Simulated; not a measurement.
Given:

BN:
```yaml
crystal:
  lattice:
    - [0.00000, 1.80440, 1.80440]
    - [1.80440, 0.00000, 1.80440]
    - [1.80440, 1.80440, 0.00000]
  atoms:
    - { symbol: B, position: [0.00000, 0.00000, 0.00000] }
    - { symbol: N, position: [0.25000, 0.25000, 0.25000] }
```

This is the r²SCAN-relaxed structure.

Q: All from the unnamed program at the r²SCAN level (PAW), unless another level is named. Give the largest static χ(2) component.

A: 4.9 pm/V.

Q: Predict the Bader charges.

A: B +2.25, N -2.25 e.

Q: Predict the Born charges (a third of the trace).

A: B +1.98, N -1.98 e.

Q: Predict the static dielectric constant ε0 (ions relaxed, cell fixed).

A: 6.94.

Q: Give the electronic dielectric constant ε∞ (DFPT).

A: 4.46.

Space group F-43m (zinc blende). The cell was relaxed with r²SCAN under the symmetry of its start; phonons on a q-mesh show no instability.

Potentials: the earlier of the program's two PAW sets. The files were generated under PBE; for other functionals the program regenerates the frozen cores, and for LDA and PBEsol the local potential too.
